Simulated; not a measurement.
Monolayer Zr₂H₂NO₂ (M2XT2 MXene (fcc sites)-type, P-3m1 in the vacuum cell, 7 atoms) under equal strain ε along x and y, atoms relaxed, the unnamed program at the PBE level (PAW). Strained cells keep size and symmetry, so buckling is not allowed; words on stability below refer to the unstrained layer.

```json
[
 {"ε (%)": "-4", "tension xx (N/m)": "-7.67"},
 {"ε (%)": "-2", "tension xx (N/m)": "-3.09"},
 {"ε (%)": "0", "tension xx (N/m)": "-0.01"},
 {"ε (%)": "2", "tension xx (N/m)": "3.06"},
 {"ε (%)": "4", "tension xx (N/m)": "?"}
]
```

Task: Fit the shown tensions and predict the withheld one.

Result: A parabola gives σ = 0.21 + 157.5ε + (-944)ε² N/m, whose slope estimates C11 + C12. At ε = 0.04 that is 5.00 N/m. The run itself gave 6.61 N/m.

The layer was typed in or built on a layer type; whether it exists free-standing was not checked. The PBE relaxation kept the symmetry of its start; whether a distortion lowers the energy is not shown. The workflow began spin-polarised and lost its moments.

Potentials: the later of the program's two PAW sets.
